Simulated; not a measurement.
# Troubleshooting: Gd

We look at Gd: an experimental structure (space group P6_3/mmc), with 2 atoms per cell. Source: COD entry 9010991; the sample's temperature and pressure aren't taken into account, and it need not be the stable phase.

Theory: DFT, LDA, PAW, plane waves, scalar-relativistic (development build ahead of 0.2.0).

```yaml
crystal:
  lattice:
    - [3.63600071, 0.0, 0.0]
    - [-1.81800035, 3.14886898, 0.0]
    - [0.0, 0.0, 5.7826]
  atoms:
    - { symbol: Gd, position: [0.33333333, 0.66666667, 0.25] }
    - { symbol: Gd, position: [0.66666667, 0.33333333, 0.75] }
hamiltonian:
  xc: lda
  pseudopotentials: { kind: paw }
basis:
  ecutwfc: 420
kpoints:
  mp_grid: { grid: [9, 9, 5] }
scf:
  occupations: { method: fermi_dirac, width: 0.1 }
  lower_state_search: "off"
  algorithm: density_mixing
  max_iter: 60
  mixing: { algorithm: anderson, ndim: 2, beta: 1.0, preconditioner: none }
output:
  forces: true
  stress: true
```

The starting density is a sum of atomic densities corrected by a trained network, so it is already close to self-consistency.

Spin is off, though the compound may be magnetic.

Command:
```sh
dft run input.yaml --threads 2 --pin off --max-ram 5120MiB --backend cpu --events-out ev --progress --plain --runs-dir out
```

Wall time and machine: 35 s on 2 threads of Arm Neoverse V1 (shared host), peak memory 0.34 GiB.

```csv
iteration,Harris–Foulkes energy + 18241 (eV),density residual (eV)
1,0.4299,5.44e-01
2,-11.8729,2.19e+02
3,0.4530,1.10e-01
4,0.1852,1.89e+00
5,-1.1313,2.06e+01
6,-25.9844,1.90e+02
12,-318.2240,1.26e+03
17,-12.0396,1.44e+02
22,-173.4192,3.11e+02
24,-998.1018,2.22e+03
28,-122.2240,6.82e+01
33,-149.3378,7.13e+02
39,-83.3819,3.45e+02
44,-19.5706,1.76e+02
49,-119.9190,1.34e+02
55,-79.8100,5.59e+02
56,-759.2855,1.32e+03
57,-39.7950,2.10e+02
58,-116.4980,7.35e+01
59,-846.4376,1.83e+03
60,-388.9805,1.10e+03
```

The run ends with: did not converge after 60 iterations: dr2 = 1.10e3 (threshold 1.00e-7), under the density mixer `anderson` [...]

Task: What is the cause, and what cures it?

Result: The residual swings between 6e+01 and 2e+03 eV without settling. The setting at fault is “Anderson, β 1.0, history 2, no preconditioner”: with the default settings (MSR1 mixing, preconditioner Kerker) the same cell converges in 10 iterations, with no gap on the k-mesh. Changes that cure it: mixing history raised to 8 (13 iterations); a switch to direct minimisation allowed after 20 iterations, with a limit of 60 (27 iterations). No help: β lowered to 0.25 (oscillates, last residual 1e+01 eV); Kerker preconditioner added (oscillates, last residual 2e+02 eV).
